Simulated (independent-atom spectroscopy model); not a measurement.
Data sheet for K₃InP₂ from an independent-atom model

Density 2.577 g/cm³ (from a DFT-relaxed cell); formula mass 294 g/mol; mass fractions K 39.9 %, In 39.0 %, P 21.1 %.

**Photon attenuation.** Mixture-rule values, computed from tabulated elemental coefficients (Elam et al. 2002): photoabsorption, coherent and incoherent scattering.

| hν (keV) | μ/ρ (cm²/g) | half-value layer (mm) | photo (%) | coherent (%) | incoherent (%) |
| --- | --- | --- | --- | --- | --- |
| 3.1 | 505.8 | 0.00532 | 99.3 | 0.7 | 0.0 |
| 17.48 | 19.57 | 0.137 | 95.4 | 4.1 | 0.6 |
| 40 | 8.096 | 0.332 | 95.4 | 2.9 | 1.6 |
| 59.54 | 2.819 | 0.954 | 90.8 | 4.5 | 4.7 |
| 100 | 0.7611 | 3.53 | 76.4 | 6.7 | 16.9 |
| 122.1 | 0.4859 | 5.54 | 67.1 | 7.3 | 25.5 |
| 356 | 0.1114 | 24.1 | 13.8 | 4.3 | 81.9 |
| 417 | 0.09960 | 27.0 | 10.1 | 3.5 | 86.3 |
| 436 | 0.09672 | 27.8 | 9.3 | 3.3 | 87.4 |
| 511 | 0.08768 | 30.7 | 6.8 | 2.7 | 90.5 |

**X-ray optical constants.** Computed refractive index n = 1 − δ + iβ (Henke tables, independent atoms, no near-edge structure). The attenuation length counts photoabsorption alone, and no critical angle is given where β exceeds 0.3 δ.

```
hν (eV)          δ          β  attenuation length (μm)  critical angle (°)
   60.5  3.852e-02  2.089e-02                   0.0781                   –
   68.2  3.022e-02  1.876e-02                   0.0771                   –
   76.3  2.443e-02  1.722e-02                   0.0751                   –
  91.84  2.221e-02  1.287e-02                   0.0835                   –
    114  1.508e-02  4.850e-03                    0.178                   –
  524.9  1.174e-03  8.068e-04                    0.233                   –
  676.8  8.244e-04  4.216e-04                    0.346                   –
 1253.6  2.909e-04  6.081e-05                     1.29                1.38
 1486.7  2.069e-04  3.388e-05                     1.96                1.17
 6930.3  1.044e-05  8.984e-07                     15.8               0.262
12398.4  3.246e-06  1.008e-07                     79.0               0.146
```

The total electron density is 0.718 per Å³.

**Core-loss edges.** Calculated core-loss signals from Born partial cross sections, each subshell integrated from its own tabulated edge; fine structure, white lines and giant resonances are missing. The tabulated P 2p energy lies about 5 eV above that of elemental phosphorus, near the values of phosphates. Listed are K, p, d and f edges from 35 to 3200 eV; where a pair is split by more than 0.35 of the window only the lower edge is given, and overlap of windows is ignored.

Conditions: 300 keV beam, collection semi-angle 50 mrad, window 200 eV.

| edge (eV) | assignment | relative intensity | cross section (b) |
| --- | --- | --- | --- |
| 74 | In N2,3 | 29.1 | 46000 |
| 135 | P L2,3 | 100.0 | 79100 |
| 295 | K L2,3 | 55.7 | 29400 |
| 444 | In M4,5 | 14.8 | 23500 |
| 665 | In M2,3 | 2.1 | 3280 |
| 2146 | P K | 0.22 | 176 |

**X-ray fluorescence.** Simulated primary fluorescence of a thick homogeneous sample (Sherman equation, xraylib cascade cross sections); no secondary enhancement or detector response. Only a fixed set of main lines is modelled (Kα, Kβ; from Sc Lℓ, Lη, Lα, Lβ1-4,6,15, Lγ1-3; from Gd Mα and Mβ, which are rough), and Siegbahn partners within 80 eV are merged at their weighted mean. Lines under 1 keV or 0.3 % are left out.

Conditions: 30 keV photons, incidence 60°, take-off 40° from the surface.

```csv
energy (keV),assignment,relative intensity,depth (μm)
3.286,"In Lα1,2",0.40,5.6
24.002,In Kα2,52.8,120
24.210,In Kα1,100.0,120
27.263,"In Kβ1,3",31.2,140
27.862,In Kβ2,5.8,140
```

The depth is the 1/e sampling depth of each line in this geometry.
